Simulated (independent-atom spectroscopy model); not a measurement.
SrIn₂Rh: ion backscattering

Material: SrIn₂Rh, density 7.219 g/cm³ (from a DFT-relaxed cell). Simulated ion backscattering from a thin film (Rutherford cross sections with L'Ecuyer screening, mean atomic weights, no energy loss or resonances); ideal resolution, and atoms about as light as the ion give no peak.

Input settings:

```yaml
task: "rbs"
elements: ["Sr", "In", "Rh"]
counts: [1, 2, 1]
density: 7.219   # g/cm^3
ion: "He"
ion_energy: 1.0   # MeV
scattering_angle: 150   # deg
```

Conditions: 1 MeV ⁴He ions, scattering angle 150°.

```
energy (keV)  assignment  relative intensity  kinematic factor  cross section (b/sr)
         843          Sr                30.2            0.8431                  8.46
         865          Rh                42.2            0.8648                  11.8
         878          In               100.0            0.8780                  14.0
```
